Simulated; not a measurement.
This cell of HgS (zinc blende) is off equilibrium:

```
CELL_PARAMETERS angstrom
      0.00000     2.93793     2.93793
      2.93793     0.00000     2.93793
      2.93793     2.93793     0.00000
ATOMIC_POSITIONS crystal
  Hg 0.94989 0.94989 0.94989
  S  0.75000 0.75000 0.75000
```

The numbers are results of PBEsol (plane waves to 420 eV, PAW, scalar-relativistic), not measurements. k mesh 8×8×8 (Γ-centred), Fermi-Dirac smearing 0.05 eV. Energies are smeared free energies. Compression counts positive. With partly filled bands, energies and forces of such displacements shift with the k mesh and the smearing. At this level the bands of HgS touch or barely overlap. HgS was relaxed with its symmetry unable to fall. Spin-orbit coupling is left out, though Hg is heavy.

Question: What forces act on the atoms (eV/Å, Cartesian)?

Answer: 
```json
[
 {"atom": "Hg1", "Fx": "4.233", "Fy": "4.233", "Fz": "4.233"},
 {"atom": "S2", "Fx": "-4.233", "Fy": "-4.233", "Fz": "-4.233"}
]
```

Question: Give the stress tensor in GPa and the pressure.

Answer: 
```
   12.1     15.5     15.5
   15.5     12.1     15.5
   15.5     15.5     12.1
```
The pressure, a third of the trace, is 12.1 GPa.

Question: In it atom 1 sits (-0.294, -0.294, -0.294) Å away from its relaxed site. What is its energy relative to the relaxed cell?

Answer: 1189 meV/cell.

(For displaced atoms, the force is minus the slope of the energy, and its curvature is a force constant, which sets phonon frequencies.)
